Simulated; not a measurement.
Data:

TiTe2:
```
CELL_PARAMETERS angstrom
     -2.75373     2.75373     5.54674
      2.75373    -2.75373     5.54674
      2.75373     2.75373    -5.54674
ATOMIC_POSITIONS crystal
  Ti 0.50000 0.50000 0.00000
  Ti 0.25000 0.75000 0.50000
  Te 0.24964 0.24964 0.00000
  Te 0.99964 0.49964 0.50000
  Te 0.50036 0.00036 0.50000
  Te 0.75036 0.75036 0.00000
```

This is the PBE-relaxed structure.

Task: All from plane-wave PAW PBE, unless another level is named. Estimate the electronic character.

Result: metallic (no gap).

Task: What about the formation energy from the elements (no fitted shifts)?

Result: -48 kJ/mol-atom.

Task: What about the density of states at the Fermi level?

Result: 0.68 states/eV per atom (mean over ±0.08 eV).

Space group I4_1/amd (anatase). The cell is a constructed one: a structure type filled with these elements; neither database checked (COD, Materials Project) lists it. COD files the formula under space group No. 164, so this cell is another polymorph or a model. Its standing as an ambient phase is unchecked. The PBE relaxation kept the symmetry of its start; its stability against distortions is not shown here. The run is not spin-polarised. The references are the lowest solids computed at this level, not always the standard phases. Scalar-relativistic: spin–orbit coupling is off unless named, which matters more the heavier the elements.

Potentials: the later of the program's two PAW sets.
